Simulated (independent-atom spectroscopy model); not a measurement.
## Cs₃VSe₄: electron-excited X-ray lines

Material: Cs₃VSe₄, density 3.986 g/cm³ (from a DFT-relaxed cell). Calculated thin-foil intensities (RBEB ionisation, xraylib yields and rates) for an ideal detector. Only a fixed set of main lines is modelled (Kα, Kβ; from Sc Lℓ, Lη, Lα, Lβ1-4,6,15, Lγ1-3; from Gd Mα and Mβ, which are rough), and Siegbahn partners within 80 eV are merged at their weighted mean. Lines under 0.5 % are left out.

Conditions: 120 keV beam, spectrum up to 20 keV.

```
energy (keV)  assignment  relative intensity
       0.446        V Lℓ                 2.5
       0.454        V Lη                0.82
       0.511     V Lα1,2                 9.8
       0.518       V Lβ1                 3.4
       0.590     V Lβ3,4                0.86
       1.204       Se Lℓ                 4.5
       1.245       Se Lη                 1.7
       1.379    Se Lα1,2               100.0
       1.419      Se Lβ1                42.7
       1.490    Se Lβ3,4                 5.9
       3.795       Cs Lℓ                 2.5
       4.142       Cs Lη                0.81
       4.285    Cs Lα1,2                65.2
       4.620      Cs Lβ1                29.0
       4.690    Cs Lβ3,4                11.5
       4.781      Cs Lβ6                0.55
       4.935   Cs Lβ2,15                 9.9
       4.950     V Kα1,2                24.4
       5.281      Cs Lγ1                 4.5
       5.427     V Kβ1,3                 3.2
       5.549    Cs Lγ2,3                 2.6
      11.208    Se Kα1,2                66.9
      12.494    Se Kβ1,3                10.0
      12.652      Se Kβ2                0.55
```
